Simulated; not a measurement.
The computed numbers are results of LDA, scalar-relativistic (no spin polarisation) in a plane-wave PAW code at 600 eV, 8×8×8 k-mesh, Gaussian smearing of 0.05 eV; PAW files: the program's generated set soft_2.

A crystal of composition XSe, relaxed at this level of theory, gives this pattern between 10° and 80°.

Cu Kα1 powder pattern (kinematic, no thermal factors).
2θ (°) (relative intensity): 24.91 (40), 28.84 (100), 41.23 (78), 48.77 (22), 51.09 (28), 59.73 (13), 65.73 (10), 67.66 (37), 75.16 (28)

Q: Which lattice and cell does the pattern come from?

A: Cubic, space group Fm-3m (No. 225), a = 6.187 Å, b = 6.187 Å, c = 6.187 Å, α = 90.00°, β = 90.00°, γ = 90.00°. The line positions fix the lattice at most, not the space group, and lines under 1 % of the strongest aren't listed; this is the group of the computed cell.

The calculation on XSe, where X is one element, gave:

```json
{
 "Band gap": "zero (metallic)",
 "Density of states at the Fermi level": "0.65 states/(eV·atom)",
 "f electrons (orthogonalised atomic orbitals)": "X 0.50",
 "Formation energy from the elements (0 K, uncorrected)": "-1.94 eV/atom",
 "Bulk modulus (Birch–Murnaghan)": "76 GPa",
 "Pressure derivative B0′": "4.4"
}
```

Sites: X on 4b, Se on 4a.

Q: Which element is X?
A. Th
B. Pa
C. Ac
D. Ra

A: C. X is Ac, so the compound is AcSe.

This is a trial structure made by placing the elements on a prototype's sites, so it needn't be the stable form.

No spin–orbit coupling, a notable omission for heavy elements. The cell is a metal with an odd number of electrons, and spin polarisation wasn't tried.

Time and hardware: 5 of the runs behind this (LDA single point; inputs of 2 atoms) took 2.6 to 9.6 s of wall time each (median 2.8 s), on 4 threads (processor not recorded). The program was a development build.
